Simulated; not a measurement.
**TiSeF2: competing structures**

Theory: DFT PBE, scalar-relativistic, plane waves, PAW. All cells share a 420 eV cutoff and Γ-centred k meshes spaced at most about 0.3 Å⁻¹ (about 0.25 or finer for metals, 2π included). No spin polarisation.

Formation energies are uncorrected and refer to the elements' standard structures at the same level (F₂ as a molecule).

Temperature and zero-point effects are left out. Only the structures computed here compete, so a lower one can exist. Kohn–Sham gaps at this level usually fall short of measured ones. The zero gap of P4/mmm may come from the functional, which often closes small gaps. The reference form of Se is held partly by dispersion forces, which this level lacks.

Invented guesses were relaxed alike, and ends that match in structure were merged. ΔE counts from the first row. Coordination counts F or Se atoms around Ti (for each partner element, those within 1.25 times its shortest distance or 1.15 times the sum of covalent radii, where it is the nearest in units of that sum or under 1.3; a plus sign parts groups by distance over the sum of covalent radii).

```csv
#,reached from,type and space group,atoms,Å³/atom,coordination,ΔE (meV/atom),gap on mesh (eV)
1,"a relaxed cell, shaken at random and relaxed again",P4mm (No. 99),4,20.1,Ti 1+4+1,0,0.84
2,random cell,P4/mmm (No. 123),4,19.0,Ti 6,39,0.00
3,random cell,P6mm (No. 183),4,15.4,Ti 1+7,266,0.79
```

The lowest: Space group P4mm (No. 99), tetragonal, a = 3.885 Å, c = 5.316 Å. Its energy over the elements is −2.421 eV/atom. A negative formation energy is needed for stability but isn't enough: competing phases decide. An observed structure of this formula, if there is one, may be missing.

```
Ti Se F
1.0
     3.88507    0.00000    0.00000
     0.00000    3.88507    0.00000
     0.00000    0.00000    5.31648
Ti Se F
1 1 2
Direct
  0.50000 0.50000 0.95020
  0.50000 0.50000 0.53014
  0.50000 0.00000 0.00983
  0.00000 0.50000 0.00983
```

The second: Space group P4/mmm (No. 123), tetragonal, a = 3.921 Å, c = 4.936 Å. Ti is surrounded by 4 F at 1.96 Å and 2 Se at 2.47 Å; Se is surrounded by 2 Ti at 2.47 Å; F is surrounded by 2 Ti at 1.96 Å. Counting F or Se atoms around Ti, the first has Ti 1+4+1 and the second has Ti 6. The first is the arrangement of the second in a distorted form. Cells relaxed within their symmetry can be saddle points.

```
CELL_PARAMETERS angstrom
3.92078 0.00000 0.00000
0.00000 3.92078 0.00000
0.00000 0.00000 4.93637
ATOMIC_POSITIONS crystal
Ti 0.00000 0.00000 0.00000
Se 0.00000 0.00000 0.50000
F 0.50000 0.00000 0.00000
F 0.00000 0.50000 0.00000
```

Some candidate types were left out of the draw beforehand, so a known form may be missing.
